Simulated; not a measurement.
**Data sheet: AlBW (DFT)**

AlBW:
```yaml
crystal:
  lattice:
    - [1.58598, -6.90640, 0.00000]
    - [1.58598, 6.90640, 0.00000]
    - [0.00000, 0.00000, 3.08213]
  atoms:
    - { symbol: Al, position: [0.69978, 0.30022, 0.25000] }
    - { symbol: Al, position: [0.30022, 0.69978, 0.75000] }
    - { symbol: B, position: [0.53418, 0.46582, 0.25000] }
    - { symbol: B, position: [0.46582, 0.53418, 0.75000] }
    - { symbol: W, position: [0.09021, 0.90979, 0.75000] }
    - { symbol: W, position: [0.90979, 0.09021, 0.25000] }
```

Space group Cmcm (No. 63); conventional cell a = 3.1720 Å, b = 13.8128 Å, c = 3.0821 Å, α = β = γ = 90.00°.

Method: LDA (plane waves, PAW). Geometry: relaxed at this level of theory. Other levels are named where they apply.

**Cell and energy**

```
Property                                                       Value
-----------------------------------------------------  -------------
Volume per atom                                             11.25 Å³
Density                                                  10.90 g/cm³
Formation energy from the elements (no fitted shifts)  -0.35 eV/atom
```

**Electronic structure**

```
Quantity                                                                     Value
------------------------------------  --------------------------------------------
Electronic character                                             metallic (no gap)
Density of states at the Fermi level  0.19 states/eV per atom (mean over ±0.08 eV)
```

**Mechanics**

```
Quantity                              Value
----------------------------------  -------
Bulk modulus (Birch–Murnaghan fit)  245 GPa
Pressure derivative B′                  4.7
```

**Phonons**

```
Item                                           Result
-----------------------------  ----------------------
Highest zone-centre frequency                755 cm⁻¹
Zone-centre stability          no imaginary mode at Γ
```

The workflow started from a Materials Project entry (that database holds measured and hypothetical structures alike); the Crystallography Open Database files this formula in space group No. 63, but the cells were not matched. Its standing as an ambient phase is unchecked. The cell was relaxed with LDA under the symmetry of its start. No spin polarisation was allowed. As this level gives no gap, phonon frequencies hold no LO–TO term and depend on the k-mesh and smearing (Fermi–Dirac, 0.1 eV here). The references are the lowest solids computed at this level, not always the standard phases. Spin–orbit coupling is left out wherever it is not named.

Potentials: the later of the program's two PAW sets.
